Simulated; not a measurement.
Ti2CO2:
```
CELL_PARAMETERS angstrom
      3.02944     0.00000     0.00000
     -1.51472     2.62357     0.00000
      0.00000     0.00000    35.00000
ATOMIC_POSITIONS crystal
  O  0.33333 0.66667 0.43677
  Ti 0.66667 0.33333 0.46267
  C  0.00000 0.00000 0.50000
  Ti 0.33333 0.66667 0.53733
  O  0.66667 0.33333 0.56323
```
Free-standing layer in the xy plane with vacuum along z and no interaction between images.

Relaxed with PBE. Special points in fractions of this cell's reciprocal vectors: Γ (0.000, 0.000, 0.000); M (0.500, 0.000, 0.000); K (0.333, 0.333, 0.000).

Problem. List the band energies nearest the valence-band maximum at these points for PBE (plane waves, PAW).

Solution. In eV from the valence-band maximum; about four levels below and three above (degenerate sets whole), none deeper than 8.9 eV; points with the same levels are listed once.

```json
[
 {"k": "Γ", "below": "-4.47 -1.12 0.00 0.00", "above": "0.64 0.64 1.45 1.45"},
 {"k": "M", "below": "-4.05 -3.51 -1.86 -1.53", "above": "0.34 1.58 2.16"},
 {"k": "K", "below": "-4.08 -4.08 -3.12 -2.82 -2.82", "above": "1.14 1.56 1.56"}
]
```

Space group P-3m1 (M2XT2 MXene (fcc sites)-type). The layer was typed in or built on a layer type; whether it exists free-standing was not checked. Symmetry was held in the PBE relaxation; its stability against distortions is not shown here. The run is not spin-polarised.

Potentials: the later of the program's two PAW sets.
